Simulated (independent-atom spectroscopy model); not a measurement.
## X-ray reflectivity of Rh / CuO / TaN / SiC

Simulated: specular X-ray reflectivity by Parratt recursion with Névot-Croce roughness and Henke factors; no beam divergence or background; θ is the grazing angle of incidence, not 2θ. Photon energy 6930.3 eV; layers from the top.

```csv
layer,density (g/cm³),thickness (nm),roughness of its top (nm)
Rh,10.6,40.7,0.72
CuO,6.13,18.1,0.5
TaN,14.17,21.2,0.9
SiC,3.21,substrate,0.98
```

| θ (°) | log₁₀ R |
| --- | --- |
| 0.06 | -0.01 |
| 0.07 | -0.01 |
| 0.08 | -0.01 |
| 0.09 | -0.02 |
| 0.1 | -0.02 |
| 0.11 | -0.02 |
| 0.12 | -0.02 |
| 0.13 | -0.02 |
| 0.14 | -0.03 |
| 0.15 | -0.03 |
| 0.16 | -0.03 |
| 0.17 | -0.03 |
| 0.18 | -0.04 |
| 0.19 | -0.04 |
| 0.2 | -0.04 |
| 0.21 | -0.04 |
| 0.22 | -0.04 |
| 0.23 | -0.05 |
| 0.24 | -0.05 |
| 0.25 | -0.05 |
| 0.26 | -0.06 |
| 0.27 | -0.06 |
| 0.28 | -0.06 |
| 0.29 | -0.06 |
| 0.3 | -0.07 |
| 0.31 | -0.07 |
| 0.32 | -0.07 |
| 0.33 | -0.08 |
| 0.34 | -0.08 |
| 0.35 | -0.09 |
| 0.36 | -0.09 |
| 0.37 | -0.10 |
| 0.38 | -0.10 |
| 0.39 | -0.11 |
| 0.4 | -0.12 |
| 0.41 | -0.12 |
| 0.42 | -0.13 |
| 0.43 | -0.14 |
| 0.44 | -0.15 |
| 0.45 | -0.17 |
| 0.46 | -0.18 |
| 0.47 | -0.20 |
| 0.48 | -0.23 |
| 0.49 | -0.26 |
| 0.5 | -0.31 |
| 0.51 | -0.37 |
| 0.52 | -0.45 |
| 0.53 | -0.55 |
| 0.54 | -0.62 |
| 0.55 | -0.67 |
| 0.56 | -0.79 |
| 0.57 | -0.96 |
| 0.58 | -0.98 |
| 0.59 | -0.93 |
| 0.6 | -0.95 |
| 0.61 | -1.06 |
| 0.62 | -1.24 |
| 0.63 | -1.40 |
| 0.64 | -1.33 |
| 0.65 | -1.22 |

The reflectivity stays below one half from 0.5° on. Away from its ends the grid shows 2 minima deeper than 0.02 in log₁₀ R, and log₁₀ R is -1.2 at 0.65°.
